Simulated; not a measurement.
KMnF3:
```xyz
10
Lattice="-2.9359 2.9359 4.1986 2.9359 -2.9359 4.1986 2.9359 2.9359 -4.1986" Properties=species:S:1:pos:R:3 pbc="T T T"
K      2.9359     0.0000     2.0993
K      0.0000     2.9359     2.0993
Mn     0.0000     0.0000     4.1986
Mn     0.0000     0.0000     0.0000
F      0.0000     0.0000     6.2979
F      0.0000     0.0000     2.0993
F      1.6552    -1.2807     4.1986
F      1.2807     4.2166     0.0000
F      1.2807     1.6552     4.1986
F      1.6552     1.2807     0.0000
```
The run started spin-polarised and ended antiferromagnetic, with the moments of the two Mn atoms opposite.

Relaxed with r²SCAN.

Tabulate the valence density and the electron localisation function along the shortest Mn–F contact (2.09 Å), r²SCAN in a plane-wave PAW code.



```csv
distance from Mn (Å),density (e/Å³),ELF
0.21,22.50,0.87
0.31,16.54,0.82
0.42,10.79,0.74
0.52,6.28,0.64
0.63,3.31,0.52
0.73,1.64,0.37
0.84,0.83,0.21
0.94,0.50,0.11
1.05,0.41,0.10
1.15,0.47,0.20
1.26,0.67,0.47
1.36,1.06,0.71
1.46,1.81,0.79
1.57,3.21,0.80
1.67,5.43,0.77
1.78,8.24,0.69
1.88,11.06,0.56
```

The density is the valence pseudo-density with augmentation charge, so density and ELF within about 1 Å of a nucleus are not all-electron values.

Space group I4/mcm. The workflow started from a Materials Project entry (that database holds measured and hypothetical structures alike); the Crystallography Open Database copy checked does not list it. COD files the formula under space group No. 221, so this cell is another polymorph or a model. Whether it is the stable phase at ambient conditions was not checked. The cell was relaxed with r²SCAN under the symmetry of its start, as lowered by the spin order; whether a distortion lowers the energy is not shown. Spin order of the final state: antiferromagnetic, chosen from 5 collinear starts compared on coarse meshes (ties went to the first, and starts can fall back to one state), not a proven ground state. Other orbital occupations within this spin state were not tried. No Hubbard U is applied.

Potentials: the later of the program's two PAW sets.
